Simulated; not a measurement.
HfRu$_{5}$: course of a relaxation

Computed with DFT PBEsol, scalar-relativistic, plane waves, PAW. Settings: 420 eV cutoff, 12×12×6 k-mesh, Gaussian smearing of 0.10 eV, no spin polarisation.

What was changed: 5 of 6 Hf sites taken by Ru, cell and atoms relaxed.

Spin–orbit coupling is left out, which can shift energies with elements as heavy as these.

Command:

```bash
dft run input.yaml --threads 1 --pin off --max-ram 2560MiB --backend cpu --events-out ev --progress --plain --runs-dir out
```

Input:

```yaml
crystal:
  lattice:
    - [4.3376018949, 0.0, 0.0]
    - [-2.1688009474, -3.7564734325, 0.0]
    - [0.0, 0.0, -5.440589004]
  atoms:
    - { symbol: Hf, position: [0.3333333333, 0.6666666667, 0.25] }
    - { symbol: Ru, position: [0.3333333333, 0.6666666667, 0.75] }
    - { symbol: Ru, position: [0.6666666667, 0.3333333333, 0.25] }
    - { symbol: Ru, position: [0.6666666667, 0.3333333333, 0.75] }
    - { symbol: Ru, position: [0.0, 0.0, 0.5] }
    - { symbol: Ru, position: [0.0, 0.0, 0.0] }
basis:
  ecutwfc: 420
kpoints:
  mp_grid: { grid: [12, 12, 6] }
hamiltonian:
  xc: pbesol
scf:
  occupations: { method: gaussian, width: 0.1 }
output:
  forces: true
  stress: true
  eigenvalues: true
relax:
  adjacent_minimum: "off"
  f_tol: 0.015
  max_steps: 60
  cell: { stress_tol: 0.15 }
```

F is the free energy. Steps run on the plane waves of an earlier cell, but the last one, and at times one on the way, on a freshly chosen basis, so a repeated geometry can differ a little in energy.

Steps:

```
step F − F(1) (eV) largest force component (eV/Å) V (Å³/atom) P (GPa)
   1         0.0000                           1.239       14.775    -4.54
   2         0.0082                           1.224       14.088    10.13
   3        -0.1296                           0.317       14.556    -0.59
   4        -0.1355                           0.034       14.547    -0.13
   5        -0.1357                           0.003       14.533     0.06
   6        -0.1352                           0.003       14.533     0.07
```

Relaxed structure:

```yaml
crystal:
  lattice:
    - [4.33595, 0.00000, 0.00000]
    - [-2.16797, -3.75504, 0.00000]
    - [0.00000, 0.00000, -5.35571]
  atoms:
    - { symbol: Hf, position: [0.33333, 0.66667, 0.25000] }
    - { symbol: Ru, position: [0.33333, 0.66667, 0.75000] }
    - { symbol: Ru, position: [0.66667, 0.33333, 0.25000] }
    - { symbol: Ru, position: [0.66667, 0.33333, 0.75000] }
    - { symbol: Ru, position: [0.00000, 0.00000, 0.51314] }
    - { symbol: Ru, position: [0.00000, 0.00000, 0.98686] }
```

The structure is hexagonal, space group P-6m2 (No. 187). Conventional cell: a = 4.336 Å, b = 4.336 Å, c = 5.356 Å, α = 90.00°, β = 90.00°, γ = 120.00°. Hf (site symmetry -6m2) has 11 Ru at 2.50 to 2.87 Å as nearest neighbours. Around Ru (site symmetry -6m2) lie 9 Ru at 2.50 to 2.81 Å and 2 Hf at 2.68 Å. Ru (site symmetry -6m2) is surrounded by 3 Hf at 2.50 Å and 8 Ru at 2.68 to 2.87 Å. Around Ru (site symmetry -6m2) lie 11 Ru at 2.50 to 2.81 Å. Ru (site symmetry 3m) has 11 Ru at 2.54 to 2.87 Å and 3 Hf at 2.87 Å as nearest neighbours.

The run converged. The run took 2.2 min on 1 thread of Intel(R) Xeon(R) 6975P-C (Granite Rapids), with other jobs on the host, peak memory 0.62 GiB.